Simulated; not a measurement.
PaRh3: 15 steps of 1.5 fs from 300 K

All numbers below come from DFT, LDA, all-electron LAPW, scalar-relativistic.

Command: `dft run input.yaml --threads 2 --pin off --max-ram 6144MiB --backend cpu --events-out ev --progress --plain --runs-dir out` The run took 16 min on 2 threads of Arm Neoverse V1, on a shared host, peak memory 0.85 GiB.

```yaml
crystal:
  lattice:
    - [4.037, 0.0, 0.0]
    - [0.0, 4.037, 0.0]
    - [0.0, 0.0, 4.037]
  atoms:
    - { symbol: Pa, position: [0.0, 0.0, 0.0] }
    - { symbol: Rh, position: [0.0, 0.5, 0.5] }
    - { symbol: Rh, position: [0.5, 0.0, 0.5] }
    - { symbol: Rh, position: [0.5, 0.5, 0.0] }
kpoints:
  mp_grid: { grid: [5, 5, 5] }
scf:
  occupations: { method: fermi_dirac, width: 0.08 }
hamiltonian:
  xc: lda
  pseudopotentials: { kind: all_electron, lapw: { basis_error: 0.001 } }
output:
  forces: true
  stress: true
md:
  timestep: 1.5
  n_steps: 15
  ensemble: nve
  temperature: 300
  initial_velocities: maxwell_boltzmann
  seed: 348544
```

Semilocal functionals without a Hubbard term describe localised f shells poorly; where the shell is localised, the real material differs.

Spin–orbit coupling is left out, though it moves levels of the heavy atoms by tenths of an eV or more.

The geometry is COD entry 1523566, unchecked; take it as a test cell.

Each frame lists Cartesian positions (Å) and forces (eV/Å). Free energies count from the first step, -1129722.8383 eV.

Step 0 (t = 0.0 fs): E = 0.0 meV, T = 300 K, conserved energy 0.0 meV

```
Pa    0.0000    0.0000    0.0000     0.000   0.000   0.000
Rh    0.0000    2.0185    2.0185     0.000   0.000   0.000
Rh    2.0185    0.0000    2.0185     0.000   0.000   0.000
Rh    2.0185    2.0185    0.0000     0.000   0.000   0.000
```

Step 1 (t = 1.5 fs): E = +0.3 meV, T = 299 K, conserved energy 0.0 meV

```
Pa   -0.0007    0.0008   -0.0016     0.014  -0.011   0.024
Rh   -0.0021    2.0182    2.0227     0.029   0.003  -0.042
Rh    2.0198    0.0004    2.0200    -0.017  -0.011  -0.018
Rh    2.0209    2.0165   -0.0022    -0.026   0.019   0.036
```

Step 2 (t = 3.0 fs): E = +1.1 meV, T = 297 K, conserved energy 0.0 meV

```
Pa   -0.0014    0.0017   -0.0031     0.027  -0.023   0.049
Rh   -0.0042    2.0179    2.0268     0.059   0.007  -0.084
Rh    2.0212    0.0008    2.0216    -0.033  -0.021  -0.037
Rh    2.0233    2.0145   -0.0044    -0.053   0.038   0.073
```

Step 3 (t = 4.5 fs): E = +2.4 meV, T = 294 K, conserved energy 0.0 meV

```
Pa   -0.0022    0.0025   -0.0047     0.041  -0.034   0.073
Rh   -0.0063    2.0176    2.0310     0.088   0.010  -0.126
Rh    2.0225    0.0012    2.0231    -0.050  -0.032  -0.055
Rh    2.0257    2.0125   -0.0065    -0.079   0.056   0.109
```

Step 4 (t = 6.0 fs): E = +4.2 meV, T = 289 K, conserved energy 0.0 meV

```
Pa   -0.0029    0.0034   -0.0062     0.054  -0.046   0.097
Rh   -0.0084    2.0173    2.0351     0.117   0.013  -0.168
Rh    2.0238    0.0016    2.0247    -0.066  -0.042  -0.074
Rh    2.0281    2.0105   -0.0087    -0.105   0.075   0.145
```

Step 5 (t = 7.5 fs): E = +6.5 meV, T = 283 K, conserved energy 0.0 meV

```
Pa   -0.0036    0.0042   -0.0078     0.067  -0.057   0.121
Rh   -0.0105    2.0171    2.0391     0.146   0.016  -0.210
Rh    2.0251    0.0019    2.0262    -0.082  -0.053  -0.092
Rh    2.0304    2.0086   -0.0108    -0.131   0.093   0.180
```

Step 6 (t = 9.0 fs): E = +9.3 meV, T = 276 K, conserved energy 0.0 meV

```
Pa   -0.0043    0.0050   -0.0093     0.081  -0.068   0.145
Rh   -0.0125    2.0168    2.0432     0.174   0.020  -0.251
Rh    2.0264    0.0023    2.0277    -0.098  -0.063  -0.109
Rh    2.0327    2.0066   -0.0129    -0.157   0.112   0.215
```

Step 7 (t = 10.5 fs): E = +12.6 meV, T = 268 K, conserved energy 0.0 meV

```
Pa   -0.0050    0.0058   -0.0108     0.094  -0.080   0.168
Rh   -0.0145    2.0165    2.0471     0.202   0.023  -0.291
Rh    2.0276    0.0026    2.0291    -0.114  -0.073  -0.127
Rh    2.0350    2.0047   -0.0149    -0.182   0.130   0.250
```

Step 8 (t = 12.0 fs): E = +16.2 meV, T = 258 K, conserved energy 0.0 meV

```
Pa   -0.0057    0.0067   -0.0123     0.107  -0.091   0.192
Rh   -0.0164    2.0162    2.0511     0.230   0.026  -0.332
Rh    2.0289    0.0030    2.0306    -0.129  -0.083  -0.144
Rh    2.0373    2.0028   -0.0169    -0.207   0.148   0.284
```

Step 9 (t = 13.5 fs):

```
Pa   -0.0063    0.0075   -0.0138
Rh   -0.0183    2.0160    2.0549
Rh    2.0301    0.0033    2.0320
Rh    2.0395    2.0010   -0.0188
```

Step 10 (t = 15.0 fs): E = +24.6 meV, T = 236 K, conserved energy 0.0 meV

```
Pa   -0.0070    0.0083   -0.0153     0.132  -0.113   0.237
Rh   -0.0202    2.0157    2.0587     0.285   0.032  -0.410
Rh    2.0313    0.0036    2.0333    -0.159  -0.102  -0.178
Rh    2.0416    1.9992   -0.0207    -0.257   0.183   0.350
```

Step 11 (t = 16.5 fs): E = +29.3 meV, T = 224 K, conserved energy 0.0 meV

```
Pa   -0.0077    0.0090   -0.0167     0.144  -0.123   0.260
Rh   -0.0219    2.0155    2.0623     0.311   0.036  -0.448
Rh    2.0324    0.0039    2.0347    -0.174  -0.112  -0.194
Rh    2.0437    1.9974   -0.0224    -0.281   0.199   0.382
```

Step 12 (t = 18.0 fs): E = +34.3 meV, T = 212 K, conserved energy 0.0 meV

```
Pa   -0.0083    0.0098   -0.0182     0.156  -0.134   0.282
Rh   -0.0237    2.0152    2.0659     0.337   0.039  -0.485
Rh    2.0335    0.0041    2.0360    -0.188  -0.120  -0.209
Rh    2.0458    1.9956   -0.0241    -0.305   0.216   0.413
```

Step 13 (t = 19.5 fs): E = +39.4 meV, T = 198 K, conserved energy 0.0 meV

```
Pa   -0.0089    0.0106   -0.0195     0.168  -0.145   0.303
Rh   -0.0253    2.0150    2.0694     0.361   0.042  -0.521
Rh    2.0346    0.0043    2.0372    -0.201  -0.129  -0.224
Rh    2.0477    1.9939   -0.0258    -0.328   0.232   0.442
```

Step 14 (t = 21.0 fs): E = +44.7 meV, T = 185 K, conserved energy 0.0 meV

```
Pa   -0.0095    0.0113   -0.0209     0.179  -0.155   0.324
Rh   -0.0269    2.0147    2.0728     0.385   0.044  -0.557
Rh    2.0356    0.0045    2.0384    -0.214  -0.137  -0.238
Rh    2.0497    1.9923   -0.0273    -0.350   0.248   0.471
```

Step 15 (t = 22.5 fs): E = +50.2 meV, T = 171 K, conserved energy 0.0 meV

```
Pa   -0.0101    0.0121   -0.0222     0.190  -0.165   0.344
Rh   -0.0284    2.0145    2.0760     0.409   0.047  -0.591
Rh    2.0366    0.0047    2.0396    -0.227  -0.145  -0.252
Rh    2.0515    1.9907   -0.0287    -0.372   0.263   0.499
```

Give the energy and forces of step 9.

E = +20.3 meV, T = 248 K, conserved energy 0.0 meV
```
Pa   -0.0063    0.0075   -0.0138     0.119  -0.102   0.215
Rh   -0.0183    2.0160    2.0549     0.258   0.029  -0.371
Rh    2.0301    0.0033    2.0320    -0.145  -0.093  -0.161
Rh    2.0395    2.0010   -0.0188    -0.232   0.165   0.317
```

What is the mean temperature over the last 8 frames?

217 K; so short a run of so small a cell isn't equilibrated.
